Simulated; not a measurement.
GaN:
Space group P6₂22 (No. 180); a = b = 3.164 Å, c = 7.439 Å, α = β = 90.00°, γ = 120.00°

```tsv
atom	site	symmetry	x	y	z
Ga	3d	222	0.5000	0.0000	0.5000
N	3c	222	0.5000	0.0000	0.0000
```

Relaxed at zero pressure with PBE (plane waves, PAW).

Question: The volume is raised by 3 % and shape and atoms relax at that volume. What pressure results, and how do the axes share the change?

Answer: -5.0 GPa; a 1.1 %, b 1.1 %, c 0.8 %; the energy rises by 5 meV/atom.

Question: The gap sampled on the k-mesh is 1.20 eV before. And after?

Answer: 0.94 eV.

Question: Give the new structure.

Answer: 
Space group P6₂22 (No. 180); a = 3.198 Å, b = 3.198 Å, c = 7.496 Å, α = 90.00°, β = 90.00°, γ = 120.00°

```
atom  site  symmetry       x       y       z
----  ----  --------  ------  ------  ------
Ga      3d       222  0.5000  0.0000  0.5000
N       3c       222  0.5000  0.0000  0.0000
```

The phase is kept; no other phase was compared at this pressure.

Space group P6_222. The start of the workflow was typed in or built on a structure type; neither database checked (COD, Materials Project) lists it. It is not the phase usual at ambient conditions (space group No. 186, 216). Symmetry was held in the PBE relaxation; whether a distortion lowers the energy is not shown. Spin–orbit coupling is left out wherever it is not named.

Potentials: the later of the program's two PAW sets.
